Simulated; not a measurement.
**Data sheet: Ba (DFT)**

Ba:
```xyz
1
Lattice="0.0000 3.5753 3.5887 2.5371 0.0000 3.5887 2.5371 3.5753 0.0000" Properties=species:S:1:pos:R:3 pbc="T T T"
Ba     2.5371     3.5753     3.5887
```

Space group Fmmm (No. 69), nearly bcc (W type); conventional cell a = 5.0741 Å, b = 7.1507 Å, c = 7.1773 Å, α = β = γ = 90.00°.

Method: r²SCAN (plane waves, PAW). Structure relaxed to zero pressure with the same functional. Other levels are named where they apply.

**Cell and energy**

* **Volume per atom**: 65.10 Å³
* **Density**: 3.50 g/cm³

**Electronic structure**

- Electronic character = metallic (no gap)
- Density of states at the Fermi level = 1.1 states/eV per atom (mean over ±0.08 eV)
- Gap with spin–orbit coupling = none (metallic)

**Mechanics**

* **Bulk modulus (Birch–Murnaghan fit)**: 8.7 GPa
* **Pressure derivative B′**: 2.6

The cell lies within 0.08 Å of space group Im-3m (bcc (W type)), so the lower symmetry may be a remainder of the relaxation. The cell was relaxed with r²SCAN under the symmetry of its start. Axis ratios of metals converge slowly with the k-mesh, so a and c are less sure than the volume. Spin–orbit coupling is left out wherever it is not named.

Potentials: the earlier of the program's two PAW sets. The files were generated under PBE; for other functionals the program regenerates the frozen cores, and for LDA and PBEsol the local potential too.
